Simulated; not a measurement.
Input:

Input:
```yaml
crystal:
  lattice:
    - [5.9153394308, 0.0, 0.0]
    - [-2.9576697154, 5.122834219, 0.0]
    - [0.0, 0.0, 6.4258287358]
  atoms:
    - { symbol: Ag, position: [0.0, 0.0, 0.2203353512] }
    - { symbol: Ag, position: [0.0, 0.0, 0.7796646488] }
    - { symbol: Ag, position: [0.0, 0.5, 0.0] }
    - { symbol: Ag, position: [0.5, 0.5, 0.0] }
    - { symbol: Ag, position: [0.5, 0.0, 0.0] }
    - { symbol: Pb, position: [0.6666666667, 0.3333333333, 0.5] }
    - { symbol: Pb, position: [0.3333333333, 0.6666666667, 0.5] }
    - { symbol: O, position: [0.6249681787, 0.6249681787, 0.3057615297] }
    - { symbol: O, position: [0.3750318213, 0.3750318213, 0.6942384703] }
    - { symbol: O, position: [0.3750318213, 0.0, 0.3057615297] }
    - { symbol: O, position: [0.6249681787, 0.0, 0.6942384703] }
    - { symbol: O, position: [0.0, 0.3750318213, 0.3057615297] }
    - { symbol: O, position: [0.0, 0.6249681787, 0.6942384703] }
kpoints:
  mp_grid: { grid: [8, 8, 7] }
basis: { xc_grid: 2 }
hamiltonian:
  xc: pbesol
  pseudopotentials: { kind: paw }
scf:
  occupations: { method: gaussian, width: 0.05 }
relax:
  f_tol: 0.002
  max_steps: 60
  cell: { stress_tol: 0.015 }
output: { eigenvalues: true }
```

Output (shortened):

```
Pseudopotential: Ag, paw, valence charge 19
Pseudopotential: Pb, paw, valence charge 14
Pseudopotential: O, paw, valence charge 6
Functional definition: PBEsol
Crystal: 13 atoms, lattice volume = 194.724 Å³
Basis set: ecut = 420 eV, 3837 PW (Γ), exchange–correlation on 80×80×90 points (8 copies of the dense FFT grid, shifted against one another)
Bands: 96, of which v1, the nominal top of the filled ones, is band 80 counted from 1 (79 counted from 0)
Symmetry: 12 space group operations
Space group: P-31m (ITA 162), of the structure as read, at distance tolerance 5.8e-5 Å
k-points: 55 of 448
SCF 1 converged in 8 iterations: F = -64477.077974 eV  dr2 = 1.77e-8
relax step   1: F+E_penalty+E_count = -64477.07797421 eV  Δ(F+E_penalty+E_count) = +0.000e0 eV  max|allowed force component| = 4.521e-3 eV/Å  Δτ_max = 0.0000 Å  P = -0.004 GPa  Ω = 194.724 Å³  (8 SCF iters, dr2 threshold 1.00e-7 eV, accepted)
Crystal: 13 atoms, lattice volume = 194.729 Å³
SCF 2 converged in 5 iterations: F = -64477.077968 eV  dr2 = 5.41e-10
relax step   2: F+E_penalty+E_count = -64477.07796764 eV  Δ(F+E_penalty+E_count) = +6.575e-6 eV  max|allowed force component| = 1.631e-3 eV/Å  Δτ_max = 0.0010 Å  P = -0.003 GPa  Ω = 194.729 Å³  energy of the carried Pulay correction = -1.301e-5 eV  (5 SCF …
Crystal: 13 atoms, lattice volume = 194.729 Å³
SCF 3 converged in 6 iterations: F = -64477.078018 eV  dr2 = 4.13e-13
relax step   3: F+E_penalty+E_count = -64477.07801767 eV  Δ(F+E_penalty+E_count) = -5.004e-5 eV  max|allowed force component| = 1.632e-3 eV/Å  Δτ_max = 0.0000 Å  P = -0.003 GPa  Ω = 194.729 Å³  stress off target by 1.94e-2 GPa  SCF on the basis re-selected at …
Crystal: 13 atoms, lattice volume = 194.720 Å³
SCF 4 converged in 5 iterations: F = -64477.078040 eV  dr2 = 5.90e-10
relax step   4: F+E_penalty+E_count = -64477.07803999 eV  Δ(F+E_penalty+E_count) = -2.231e-5 eV  max|allowed force component| = 4.772e-4 eV/Å  Δτ_max = 0.0008 Å  P = +0.009 GPa  Ω = 194.720 Å³  energy of the carried Pulay correction = +1.783e-5 eV  (5 SCF …
Crystal: 13 atoms, lattice volume = 194.720 Å³
SCF 5 converged in 5 iterations: F = -64477.078018 eV  dr2 = 7.58e-12
relax step   5: F+E_penalty+E_count = -64477.07801754 eV  Δ(F+E_penalty+E_count) = +2.244e-5 eV  max|allowed force component| = 4.752e-4 eV/Å  Δτ_max = 0.0000 Å  P = +0.009 GPa  Ω = 194.720 Å³  stress off target by 1.26e-2 GPa  SCF on the basis re-selected at …
SCF converged after 5 iterations
Stability not checked: this state was not tested for a lower state beside it, because too few of the mixer's solves of this state at the end of the SCF gave a …
Free energy (F): -64477.078018 eV
Harris-Foulkes:  -64477.078018 eV  (|F-HF|=2.18e-11)
Internal energy: -64477.076318 eV  (E = F + TS)
E sigma→0 (E₀):  -64477.077168 eV
Entropy (-TS):   -0.001699 eV (-0.131 meV/atom)
Fermi energy:    12.033738 eV
--- Per-component energies (eV) ---
  E_band       = -1538.529867
  E_kinetic    = 4256.389198
  E_local      = -17212.070491  (includes V_loc(G=0)·N_el)
  E_nonlocal   = 1424.834400
  E_hartree    = 7472.462881
  E_xc         = -1779.554709
  E_vxc        = -1980.892630  (∫ρ·V_xc dr)
  E_paw        = -40617.714381  (= ΣΔE_a)
  E_vpaw       = -2971.731520  (= ΣTr[D̂ρ^β])
  E_aug_tail   = 0.015663  (compensation charges beyond the density's cutoff)
  E_ewald      = -18023.388535
  E_core_change = 1.949656  (= ΣΔE_core)
  E_smearing   = -0.001699  (= −TS)
  E_closure    = 0.000000  (closes the sum)
  Σ components = -64477.078018   (vs F -64477.078018, Δ=0.00e0)
--- Forces (eV/Å), atoms counted from 1 ---
  atom   1  Ag     0.00000000     0.00000000     0.00010040
  atom   2  Ag     0.00000000     0.00000000    -0.00010040
  atom   3  Ag     0.00000000     0.00000000     0.00000000
  atom   4  Ag     0.00000000     0.00000000     0.00000000
  atom   5  Ag     0.00000000     0.00000000     0.00000000
  atom   6  Pb     0.00000000     0.00000000     0.00000000
  atom   7  Pb     0.00000000     0.00000000     0.00000000
  atom   8  O      0.00023761     0.00041155    -0.00009389
  atom   9  O     -0.00023761    -0.00041155     0.00009389
  atom  10  O     -0.00047522     0.00000000    -0.00009389
  atom  11  O      0.00047522     0.00000000     0.00009389
  atom  12  O      0.00023761    -0.00041155    -0.00009389
  atom  13  O     -0.00023761     0.00041155     0.00009389
  max |Σ_I F_I| component: 1.27e-17 eV/Å
--- Stress (GPa, compression-positive) ---
        0.007133       0.000000       0.000000
        0.000000       0.007133       0.000000
        0.000000       0.000000       0.012633
  P = ⅓ Tr σ = 0.0090 GPa (0.090 kbar)
--- Band table (eV; the first three rows and the last of 55) ---
  k-point 0: bands = ["-79.4413", "-79.4353", "-79.4353", "-78.7213", "-78.7173", "-43.0118", "-42.9965", "-42.9965", "-42.9918", "-42.9447", "-42.9447", "-42.9055", "-42.9055", "-42.8957", "-42.3650", "-42.3079", "-42.2178", "-42.2178", "-42.2131", …
  k-point 1: bands = ["-79.4413", "-79.4353", "-79.4353", "-78.7212", "-78.7173", "-43.0118", "-42.9965", "-42.9965", "-42.9918", "-42.9447", "-42.9447", "-42.9055", "-42.9055", "-42.8957", "-42.3646", "-42.3084", "-42.2178", "-42.2178", "-42.2131", …
  k-point 2: bands = ["-79.4413", "-79.4353", "-79.4353", "-78.7212", "-78.7173", "-43.0118", "-42.9965", "-42.9965", "-42.9918", "-42.9447", "-42.9447", "-42.9055", "-42.9055", "-42.8957", "-42.3635", "-42.3094", "-42.2177", "-42.2177", "-42.2132", …
  k-point 54: bands = ["-79.4387", "-79.4379", "-79.4353", "-78.7212", "-78.7173", "-42.9949", "-42.9929", "-42.9929", "-42.9783", "-42.9693", "-42.9372", "-42.9163", "-42.9072", "-42.9037", "-42.3645", "-42.3084", "-42.2180", "-42.2179", "-42.2130", …
--- Relaxed structure (3 steps of the walk, 3 accepted, 2 SCFs on fresh bases) ---
  F+E_penalty+E_count = -64477.07801754 eV   max|allowed force component| = 4.752e-4 eV/Å   (the final SCF, on the basis selected at the relaxed cell)
  cell:  # Å, volume = 194.7201 Å³
    - [5.916196666694822, 0.0, 0.0]
    - [-2.958098333347411, 5.1235766071425335, 0.0]
    - [0.0, 0.0, 6.4238442364328705]
  atoms:
    - { symbol: Ag, position: [0.0, 0.0, 0.22062596627217917] }
    - { symbol: Ag, position: [0.0, 0.0, 0.7793740337278209] }
    - { symbol: Ag, position: [-1.4137801264478507e-41, 0.5, 0.0] }
    - { symbol: Ag, position: [0.5, 0.5, 0.0] }
    - { symbol: Ag, position: [0.5, 0.0, 0.0] }
    - { symbol: Pb, position: [0.6666666666666667, 0.33333333333333337, 0.5] }
    - { symbol: Pb, position: [0.3333333333333333, 0.6666666666666667, 0.5] }
    - { symbol: O, position: [0.6250069882830767, 0.6250069882830767, 0.30576751040461275] }
    - { symbol: O, position: [0.37499301171692334, 0.37499301171692345, 0.6942324895953874] }
    - { symbol: O, position: [0.3749930117169233, 0.0, 0.30576751040461275] }
    - { symbol: O, position: [0.6250069882830767, 0.0, 0.6942324895953874] }
    - { symbol: O, position: [8.326556373144141e-17, 0.37499301171692345, 0.30576751040461275] }
    - { symbol: O, position: [0.0, 0.6250069882830767, 0.6942324895953874] }
```

Cost: very roughly 5 core-minutes on shared cores.

The workflow started from a Materials Project entry (that database holds measured and hypothetical structures alike); the Crystallography Open Database files this formula in space group No. 162, but the cells were not matched. Whether it is the stable phase at ambient conditions was not checked. The cell was relaxed with PBEsol under the symmetry of its start; its stability against distortions is not shown here. No spin polarisation was allowed. Spin–orbit coupling is left out wherever it is not named.

Potentials: the later of the program's two PAW sets.

The program is a plane-wave DFT code.
